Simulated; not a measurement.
BN:
```
CELL_PARAMETERS angstrom
      1.24399     0.71822     3.22602
     -1.24399     0.71822     3.22602
      0.00000    -1.43644     3.22602
ATOMIC_POSITIONS crystal
  B  0.99974 0.99974 0.99974
  N  0.33269 0.33269 0.33269
```

Tensor components refer to the Cartesian frame of this cell.

Give the high-frequency dielectric tensor and the Born effective charge tensors of the independent atoms from DFPT, DFT-LDA with PAW potentials.


ε∞:
```
4.95  0.00  0.00
0.00  4.95  0.00
0.00  0.00  2.82
```
Z* of atom 1 (B), rows: field, columns: displacement, in e:
```
2.69  0.00  0.00
0.00  2.69  0.00
0.00  0.00  0.76
```
Z* of atom 2 (N), rows: field, columns: displacement, in e:
```
-2.69   0.00   0.00
 0.00  -2.69   0.00
 0.00   0.00  -0.76
```


Space group R3m. The workflow started from a Materials Project entry (that database holds measured and hypothetical structures alike); the Crystallography Open Database copy checked does not list it. It is not the phase usual at ambient conditions (space group No. 186, 194, 216). The LDA relaxation kept the symmetry of its start; phonons on a q-mesh show no instability. A crystal of weakly bound layers computed without a dispersion correction: the cell and the soft elastic constants depend strongly on that.

Potentials: the earlier of the program's two PAW sets. The files were generated under PBE; for other functionals the program regenerates the frozen cores, and for LDA and PBEsol the local potential too.
